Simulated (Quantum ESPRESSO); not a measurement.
## Ti: field gradients at the nuclei

```
Ti
1.0
    4.56737     0.00000     0.00000
   -2.28368     3.95546     0.00000
    0.00000     0.00000     2.82624
Ti
3
Direct
  0.00000   0.00000   0.00000
  0.33333   0.66667   0.50000
  0.66667   0.33333   0.50000
```
The cell comes from the Materials Project (a computed structure). It is Ti in P6/mmm; whether this form has been observed was not checked. Stability against distortions was not tested. The run has no spin polarisation.

Convention: |Vzz| is the largest principal value, η_Q = (Vxx − Vyy)/Vzz, |C_Q| = |eQVzz/h|. Cores are frozen. Ti had no test against all-electron runs. The run is metallic or nearly gapless at this level (smeared occupations), so gradients converge slowly with the k-mesh. The structure is static (0 K, no zero-point motion).

Quadrupole moments taken as inputs (sizes, barn, from the tables of PySCF and pymatgen): ⁴⁷Ti 0.302.

### Question
What do the calculations give at each independent site (field gradients by a PBE PAW density (pw.x of a modified build of Quantum ESPRESSO, JTH datasets) with the all-electron reconstruction of Petrilli and co-workers, 20 Ha, k-mesh 10×10×14 through Γ)?

### Answer
```json
[
 {"site": "Ti1 (atom 1)", "site symmetry": "6/mmm", "Vzz (10²¹ V/m²)": "-1.59", "η_Q": "0.00", "∣C_Q∣ (MHz)": "11.6 (⁴⁷Ti)"},
 {"site": "Ti2 (atoms 2, 3)", "site symmetry": "-6m2", "Vzz (10²¹ V/m²)": "-1.53", "η_Q": "0.00", "∣C_Q∣ (MHz)": "11.2 (⁴⁷Ti)"}
]
```
